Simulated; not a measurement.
In r²SCAN in a plane-wave PAW code, BAsO$_{4}$ in the tetragonal phase (I-4; B on 2d, As on 2a, O on 8g) relaxes to a = 4.484 Å, c = 6.811 Å. B has 4 nearest neighbours from 1.47 Å (tetrahedral); As has 4 nearest neighbours from 1.68 Å (tetrahedral).

The Kohn–Sham gap is 5.53 eV (indirect). The valence maximum lies at N and the conduction minimum at Γ.

The workflow started from a Materials Project entry (that database holds measured and hypothetical structures alike); the Crystallography Open Database files this formula in space group No. 82, but the cells were not matched. Whether it is the stable phase at ambient conditions was not checked. The cell was relaxed with r²SCAN under the symmetry of its start; its stability against distortions is not shown here. Spin–orbit coupling is left out wherever it is not named.

Potentials: the earlier of the program's two PAW sets. The files were generated under PBE; for other functionals the program regenerates the frozen cores, and for LDA and PBEsol the local potential too.
